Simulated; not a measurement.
A starting guess for Cu:

```
CELL_PARAMETERS angstrom
      0.00000     1.80746     1.80746
      1.80746     0.00000     1.80746
      1.80746     1.80746     0.00000
ATOMIC_POSITIONS crystal
  Cu 0.00000 0.00000 0.00000
```

What pressure does r²SCAN (plane waves, PAW) find here?

-4.7 GPa.

Cell and atoms are relaxed under the start's symmetry. What changes?

The volume shrinks by 3.1 % and the energy changes by -5 meV/atom; space group Fm-3m. Structure at the end of this relaxation, on a 16×16×16 k-mesh:
```
CELL_PARAMETERS angstrom
      0.00000     1.78885     1.78885
      1.78885     0.00000     1.78885
      1.78885     1.78885     0.00000
ATOMIC_POSITIONS crystal
  Cu 0.00000 0.00000 0.00000
```

The cell was relaxed with r²SCAN under the symmetry of its start. The run is not spin-polarised.

Potentials: the later of the program's two PAW sets.
